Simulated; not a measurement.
Here is the system:

Ta2Co:
```cif
data_Co2Ta4
_chemical_formula_sum 'Co2 Ta4'
_space_group_name_H-M_alt 'P 1'
_space_group_IT_number 1
_cell_length_a 4.96439
_cell_length_b 4.96439
_cell_length_c 4.96439
_cell_angle_alpha 104.480
_cell_angle_beta 104.480
_cell_angle_gamma 119.995
loop_
_space_group_symop_operation_xyz
  'x, y, z'
loop_
_atom_site_label
_atom_site_type_symbol
_atom_site_fract_x
_atom_site_fract_y
_atom_site_fract_z
_atom_site_occupancy
Co1 Co 0.75000 0.75000 0.00000 1
Co2 Co 0.25000 0.25000 0.00000 1
Ta1 Ta 0.16137 0.66137 0.82274 1
Ta2 Ta 0.66137 0.83863 0.50000 1
Ta3 Ta 0.83863 0.33863 0.17726 1
Ta4 Ta 0.33863 0.16137 0.50000 1
```

This is the r²SCAN-relaxed structure.

Q: All from DFT-r²SCAN with PAW potentials, unless another level is named. Predict the formation energy from the elements (no fitted shifts).

A: -0.18 eV/atom.

Q: What about the density of states at the Fermi level?

A: 0.80 states/eV per atom (mean over ±0.08 eV).

Space group I4/mcm. The workflow started from an entry of the Crystallography Open Database (COD), which files this formula under 2 space groups. Whether it is the stable phase at ambient conditions was not checked. Symmetry was held in the r²SCAN relaxation; its stability against distortions is not shown here. The workflow began spin-polarised and lost its moments. The references are the lowest solids computed at this level, not always the standard phases. Spin–orbit coupling is left out wherever it is not named.

Potentials: the later of the program's two PAW sets.
